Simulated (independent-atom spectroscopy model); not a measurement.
# X-ray reflectivity of Pd / Rh / TiN / MgO

Calculated: specular X-ray reflectivity by Parratt recursion with Névot-Croce roughness and Henke factors; no beam divergence or background; θ is the grazing angle of incidence, not 2θ. Photon energy 6930.3 eV; layers from the top.

| layer | density (g/cm³) | thickness (nm) | roughness of its top (nm) |
| --- | --- | --- | --- |
| Pd | 11.55 | 11.9 | 0.28 |
| Rh | 12.38 | 46.4 | 0.76 |
| TiN | 4.56 | 5.6 | 0.65 |
| MgO | 3.58 | substrate | 0.33 |

(θ (°), log₁₀ R): (0.070, -0.01), (0.090, -0.02), (0.110, -0.02), (0.130, -0.02), (0.150, -0.03), (0.170, -0.03), (0.190, -0.04), (0.210, -0.04), (0.230, -0.05), (0.250, -0.05), (0.270, -0.06), (0.290, -0.06), (0.310, -0.07), (0.330, -0.08), (0.350, -0.08), (0.370, -0.09), (0.390, -0.10), (0.410, -0.11), (0.430, -0.13), (0.450, -0.15), (0.470, -0.17), (0.490, -0.21), (0.510, -0.26), (0.530, -0.35), (0.550, -0.53), (0.570, -0.75), (0.590, -0.89), (0.610, -0.98), (0.630, -1.02), (0.650, -1.12), (0.670, -1.15), (0.690, -1.24), (0.710, -1.38), (0.730, -1.38), (0.750, -1.53), (0.770, -1.67), (0.790, -1.63), (0.810, -1.76), (0.830, -1.94), (0.850, -1.83), (0.870, -1.87), (0.890, -2.09), (0.910, -2.00), (0.930, -1.91), (0.950, -2.09), (0.970, -2.21), (0.990, -2.04), (1.010, -2.07), (1.030, -2.33), (1.050, -2.33), (1.070, -2.19), (1.090, -2.31), (1.110, -2.59), (1.130, -2.48), (1.150, -2.37), (1.170, -2.56), (1.190, -2.79), (1.210, -2.60), (1.230, -2.52), (1.250, -2.72)

The reflectivity stays below one half from 0.53° on. Away from its ends the grid shows 7 minima deeper than 0.02 in log₁₀ R, and log₁₀ R is -2.7 at 1.25°.
